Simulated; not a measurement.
# AcAg (CsCl-type structure)

The computed numbers are results of PBEsol, scalar-relativistic (no spin polarisation) in a plane-wave PAW code at 600 eV, 8×8×8 k-mesh, Gaussian smearing of 0.05 eV. The datasets are the program's generated set soft_2.

```
Ac Ag
1.0
     3.88321    0.00000    0.00000
     0.00000    3.88321    0.00000
     0.00000    0.00000    3.88321
Ac Ag
1 1
Direct
  0.00000 0.00000 0.00000
  0.50000 0.50000 0.50000
```

This is a trial structure made by placing the elements on a prototype's sites, so it needn't be the stable form.

Question: Which orbitals carry the states at the Fermi level, and how many states are there?

Answer: Within 0.1 eV of it: Ac 6d 78 %, Ac 5f 8 % (shares among the projected shells; no valence p shell of Ac is among them). The Fermi level sits on a steep edge: the density of states is 1.2, 1.4 and 2.1 states/eV per cell at −0.1, 0 and +0.1 eV.

Density of states (tetrahedra, averaged over 0.4 eV; states/eV per cell of 2 atoms; energy in eV from the Fermi level):

| E (eV) | DOS |
| --- | --- |
| -5.65 | 0.0 |
| -5.25 | 5.2 |
| -4.85 | 16.9 |
| -4.45 | 3.3 |
| -4.05 | 0.3 |
| -3.65 | 0.4 |
| -3.25 | 0.6 |
| -2.85 | 1.9 |
| -2.45 | 1.3 |
| -2.05 | 0.1 |
| -1.65 | 0.4 |
| -1.25 | 0.8 |
| -0.85 | 1.5 |
| -0.45 | 1.8 |
| -0.05 | 1.5 |
| 0.35 | 2.3 |
| 0.75 | 1.4 |
| 1.15 | 1.8 |
| 1.55 | 2.8 |
| 1.95 | 1.9 |

Spin–orbit coupling, which matters for such heavy elements, is left out.

Timing: the PBEsol single point behind this (2 atoms in its input) took 8.6 s of wall time on 4 threads (processor not recorded). The program was a development build.
